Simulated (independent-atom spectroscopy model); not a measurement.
**Data sheet for Sc₅Si₃ from an independent-atom model**

Density 3.253 g/cm³ (from a DFT-relaxed cell); formula mass 309 g/mol; mass fractions Sc 72.7 %, Si 27.3 %.

**Electron-excited X-ray lines.** Calculated thin-foil intensities (RBEB ionisation, xraylib yields and rates) for an ideal detector. Only a fixed set of main lines is modelled (Kα, Kβ; from Sc Lℓ, Lη, Lα, Lβ1-4,6,15, Lγ1-3; from Gd Mα and Mβ, which are rough), and Siegbahn partners within 80 eV are merged at their weighted mean. Lines under 0.5 % are left out.

Conditions: 200 keV beam, spectrum up to 40 keV.

Peaks as energy (keV) (assignment, relative intensity): 0.348 (Sc Lℓ, 9.6), 0.353 (Sc Lη, 4.7), 0.396 (Sc Lα1,2, 10.5), 0.400 (Sc Lβ1, 5.3), 0.468 (Sc Lβ3,4, 2.9), 1.740 (Si Kα1,2, 50.4), 1.836 (Si Kβ1,3, 1.4), 4.089 (Sc Kα1,2, 100.0), 4.460 (Sc Kβ1,3, 12.8).

**Photoelectron survey.** Peak areas are calculated for a homogeneous solid (computed cross sections, dipole angular factors, TPP-2M paths, tabulated binding energies of the elements, no chemical shifts). The TPP-2M gap parameter is set to 0, which shortens the paths if the solid is an insulator. Listed are full shells bound by more than 14 eV, with kinetic energy above 150 eV and area above 1 % of the strongest (a doublet is listed only if both partners pass the cuts on binding and kinetic energy, and then whole if its stronger partner passes 1 %); Auger lines and the 2s levels of N, O and F are left out, and shallow levels are bands in real solids.

Conditions: photon energy 1486.7 eV, 54.7° between source and analyser.

| binding energy (eV) | assignment | relative intensity |
| --- | --- | --- |
| 28.3 | Sc 3p | 19.6 |
| 51.1 | Sc 3s | 12.3 |
| 99.2 | Si 2p3/2 | 9.4 |
| 99.8 | Si 2p1/2 | 4.8 |
| 149.7 | Si 2s | 16.4 |
| 398.7 | Sc 2p3/2 | 100.0 |
| 403.6 | Sc 2p1/2 | 51.3 |
| 498.0 | Sc 2s | 66.3 |

**Photon attenuation.** Calculated by the mixture rule from the Elam, Ravel and Sieber tables (narrow beam).

```
hν (keV)  μ/ρ (cm²/g)  half-value layer (mm)  photo (%)  coherent (%)  incoherent (%)
      10        81.62                 0.0261       98.9           1.0             0.1
    13.1        38.33                 0.0556       98.1           1.6             0.3
      20        11.46                  0.186       95.9           3.0             1.1
      40        1.623                   1.31       84.1           7.2             8.8
     112       0.2067                   10.3       26.7           9.3            63.9
     150       0.1572                   13.6       14.1           7.1            78.8
     203       0.1290                   16.5        6.7           4.8            88.5
     300       0.1060                   20.1        2.5           2.8            94.7
     511      0.08344                   25.5        0.7           1.2            98.1
   661.7      0.07416                   28.7        0.4           0.8            98.8
```

**X-ray optical constants.** Calculated from Henke scattering factors for independent atoms, n = 1 − δ + iβ; rough below about 100 eV and near edges. The attenuation length counts photoabsorption alone, and no critical angle is given where β exceeds 0.3 δ.

```tsv
hν (eV)	δ	β	attenuation length (μm)	critical angle (°)
91.84	1.996e-02	7.465e-03	0.144	–
183.3	8.722e-03	5.774e-03	0.0932	–
256	5.008e-03	2.390e-03	0.161	–
392.4	-3.316e-04	6.562e-04	0.383	–
524.9	1.746e-03	1.218e-03	0.154	–
2160	1.322e-04	1.808e-05	2.53	0.932
2984.3	6.990e-05	5.595e-06	5.91	0.677
3130	6.340e-05	4.688e-06	6.72	0.645
5414.7	2.157e-05	2.620e-06	6.96	0.376
7680	1.107e-05	7.251e-07	17.7	0.270
8047.8	1.009e-05	6.074e-07	20.2	0.257
```

The total electron density is 0.932 per Å³.
